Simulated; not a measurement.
NaHO:
```yaml
crystal:
  lattice:
    - [3.43687, 0.00000, 0.00000]
    - [0.00000, 3.42262, 0.00000]
    - [-1.71096, 0.00000, 5.79235]
  atoms:
    - { symbol: Na, position: [0.66355, 0.25000, 0.82645] }
    - { symbol: Na, position: [0.33645, 0.75000, 0.17355] }
    - { symbol: H, position: [0.94805, 0.25000, 0.39691] }
    - { symbol: H, position: [0.05195, 0.75000, 0.60309] }
    - { symbol: O, position: [0.13583, 0.75000, 0.77060] }
    - { symbol: O, position: [0.86417, 0.25000, 0.22940] }
```

This is the PBE-relaxed structure.

**Question.** All from PBE in a plane-wave PAW code, unless another level is named. Give the electron effective mass.

**Answer.** 0.45, 0.48, 0.57 mₑ (principal values).

**Question.** What about the weight of the valence-edge state by species (Voronoi cells)?

**Answer.** O 88 %, H 9 %, Na 3 %.

**Question.** And the valence-band maximum?

**Answer.** at Γ.

**Question.** Predict the weight of the conduction-edge state by species (Voronoi cells).

**Answer.** H 44 %, Na 33 %, O 22 %.

Space group P2_1/m. The first step of the workflow began from a Materials Project structure, measured or hypothetical; the Crystallography Open Database files this formula in space group No. 11, but the cells were not matched. Its standing as an ambient phase is unchecked. The PBE relaxation kept the symmetry of its start; whether a distortion lowers the energy is not shown.

Potentials: the later of the program's two PAW sets.

Edges and masses are those of Kohn–Sham bands, whose gap is no quasiparticle gap.
